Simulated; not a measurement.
LaSi2 (I4_1/amd), relaxed with LDA (plane waves, PAW): a = 4.230 Å, b = 4.230 Å, c = 13.802 Å, α = 90.00°, β = 90.00°, γ = 90.00°.

* **ΔH_f (eV/atom)**: -0.72

The same phase is relaxed and computed with r²SCAN in the same code. What are the cell and these values now?

a = b = 4.3726 Å, c = 13.7145 Å, α = β = γ = 90.00°.

- ΔH_f (eV/atom) = -0.71

Standing as an ambient phase not checked: LaSi2, I4_1/amd (La on 4b, Si on 8e). All cells were relaxed under the symmetry of their starts (and spin orders); stability against distortions was not tested throughout. Spin–orbit coupling is left out wherever it is not named.

Potentials: the later of the program's two PAW sets.

The program is a plane-wave DFT code.

Formation energies count from the lowest solids of the elements computed at the same level, not from gases.
